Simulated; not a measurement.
MoAs4Ge2:
```xyz
7
Lattice="3.6475 0.0000 0.0000 -1.8237 3.1588 0.0000 0.0000 0.0000 46.0000" Properties=species:S:1:pos:R:3 pbc="T T F"
As     0.0000     2.1059    17.9867
Ge     1.8237     1.0529    19.1375
As     1.8237     1.0529    21.5408
Mo     0.0000     0.0000    23.0000
As     1.8237     1.0529    24.4592
Ge     1.8237     1.0529    26.8625
As     0.0000     2.1059    28.0133
```
Free-standing layer in the xy plane with vacuum along z and no interaction between images.

Relaxed with r²SCAN+D4. Special points in fractions of this cell's reciprocal vectors: Γ (0.000, 0.000, 0.000); M (0.500, 0.000, 0.000); K (0.333, 0.333, 0.000).

List the band energies nearest the valence-band maximum at these points for r²SCAN+D4 with spin–orbit coupling in a plane-wave PAW code.

In eV from the valence-band maximum; about four levels below and three above (degenerate sets whole), none deeper than 8.9 eV; points with the same levels are listed once.

```json
[
 {"k": "Γ", "below": "-0.30 -0.30 -0.05 -0.05", "above": "2.43 2.43 2.47 2.47"},
 {"k": "M", "below": "-0.91 -0.91 -0.80 -0.80", "above": "1.26 1.26 1.37 1.37"},
 {"k": "K", "below": "-1.79 -1.78 -0.18 0.00", "above": "0.51 0.52 0.89"}
]
```

Space group P-6m2 (MA2Z4 (prismatic core, outer Z over the empty site)-type). The layer was typed in or built on a layer type; whether it exists free-standing was not checked. The r²SCAN+D4 relaxation kept the symmetry of its start; its stability against distortions is not shown here. The run is not spin-polarised.

Potentials: the later of the program's two PAW sets.
